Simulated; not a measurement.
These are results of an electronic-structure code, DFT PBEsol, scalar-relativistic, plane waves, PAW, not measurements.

Settings: cutoff 420 eV, Γ-centred mesh 12×12×12 on the computed 3-atom cell, Gaussian smearing of 0.10 eV; no spin polarisation.

Structure with the computed forces (eV/Å) in the last three columns:

```xyz
3
Lattice="-2.4892 2.4892 4.1207 2.4892 -2.4892 4.1207 2.4892 2.4892 -4.1207" Properties=species:S:1:pos:R:3:forces:R:3 pbc="T T T" pressure_GPa=71.54
Ca    0.0000    0.0000    0.0000    0.0000    0.0000    0.0000
Sn    0.0000    0.0000    4.9274    0.0000    0.0000   88.8210
Sn    0.0000    0.0000    3.3139    0.0000    0.0000  -88.8210
```

Stress tensor (GPa, compression positive):

```
 -3.10   0.00   0.00
  0.00  -3.10   0.00
  0.00   0.00 220.81
```

Some atoms are far too close here, so the PAW spheres overlap strongly and the numbers are rough.

Time and hardware: the PBEsol single point behind this (3 atoms in its input) took 49 s (wall time) on one thread (processor not recorded). The program was a development build.
